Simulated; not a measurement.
# LiNbO$_{2}$ (P6_3/mmc), random displacements

Theory: DFT LDA, scalar-relativistic, plane waves, PAW. Cutoff 420 eV, Γ-centred 12×12×4 k-points, Gaussian smearing of 0.05 eV. No spin polarisation. Energies are free energies at this smearing, counted from the undisturbed cell; pressure is positive in compression.

The starting cell (as given, not relaxed at this level, and it needn't be the usual structure):

```xyz
8
Lattice="2.9210 0.0000 0.0000 -1.4605 2.5297 0.0000 0.0000 0.0000 10.4590" Properties=species:S:1:pos:R:3 pbc="T T T"
Li    0.0000    0.0000    0.0000
Li    0.0000    0.0000    5.2295
Nb    0.0000    1.6864    7.8442
Nb    1.4605    0.8432    2.6147
O     0.0000    1.6864    1.3440
O     1.4605    0.8432    6.5735
O     0.0000    1.6864    3.8855
O     1.4605    0.8432    9.1150
```

The atoms are displaced (Å, in the unstrained cell):

| atom | ux | uy | uz |
| --- | --- | --- | --- |
| Li1 | 0.168 | -0.032 | 0.095 |
| Li2 | 0.032 | 0.080 | -0.010 |
| Nb3 | -0.013 | 0.032 | 0.140 |
| Nb4 | -0.041 | 0.055 | -0.017 |
| O5 | -0.027 | -0.020 | -0.116 |
| O6 | 0.032 | -0.061 | 0.011 |
| O7 | -0.027 | 0.083 | 0.064 |
| O8 | -0.123 | -0.138 | -0.167 |

The cell is not strained.

Task: What are the energy change, the stress and the forces?

Result: ΔE = 228.7 meV/atom; stress (xx, yy, zz, yz, xz, xy; compression positive) (-3.02, 7.79, 2.38, 4.71, 4.07, -4.21) GPa.
| atom | Fx (eV/Å) | Fy | Fz |
| --- | --- | --- | --- |
| Li1 | -0.21 | 0.14 | -0.17 |
| Li2 | -0.04 | -0.02 | 0.66 |
| Nb3 | -1.19 | -4.35 | -9.42 |
| Nb4 | 0.13 | -0.24 | 0.48 |
| O5 | 0.15 | 0.37 | 0.68 |
| O6 | -0.20 | 0.45 | 0.79 |
| O7 | 0.00 | -0.27 | -1.22 |
| O8 | 1.35 | 3.92 | 8.20 |

Cost: 1 run of about 1.4 core-minutes, on Oxide Virtual Turin-like Processor (Zen 5) (shared hosts).